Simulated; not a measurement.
AlBN$_{2}$:
```cif
data_AlBN2
_chemical_formula_sum 'B1 N2 Al1'
_space_group_name_H-M_alt 'P3m1'
_space_group_IT_number 156
_space_group_name_Hall 'P 3 -2"'
_cell_length_a 2.84984
_cell_length_b 2.84984
_cell_length_c 4.66471
_cell_angle_alpha 90.000
_cell_angle_beta 90.000
_cell_angle_gamma 120.000
loop_
_atom_site_label
_atom_site_type_symbol
_atom_site_symmetry_multiplicity
_atom_site_Wyckoff_symbol
_atom_site_fract_x
_atom_site_fract_y
_atom_site_fract_z
_atom_site_occupancy
B1 B 1 b 0.33333 0.66667 0.01908 1
N1 N 1 b 0.33333 0.66667 0.34420 1
Al1 Al 1 c 0.66667 0.33333 0.50070 1
N2 N 1 c 0.66667 0.33333 0.90602 1
```

Relaxed with PBEsol.

Decompose the optical modes at the zone centre into irreducible representations, and say which are infrared and Raman allowed.

Point group 3m: Γ_opt = 3A1 + 3E. Infrared: A1, E. Raman: A1, E.

Assign frequencies (DFPT, the unnamed program at the PBEsol level (PAW); without the LO–TO term).

E 301, E 549, A1 668, E 813, A1 869, A1 1017 cm⁻¹.

The start of the workflow was typed in or built on a structure type; neither database checked (COD, Materials Project) lists it. Whether it is the stable phase at ambient conditions was not checked. Symmetry was held in the PBEsol relaxation; its stability against distortions is not shown here.

Potentials: the earlier of the program's two PAW sets. The files were generated under PBE; for other functionals the program regenerates the frozen cores, and for LDA and PBEsol the local potential too.
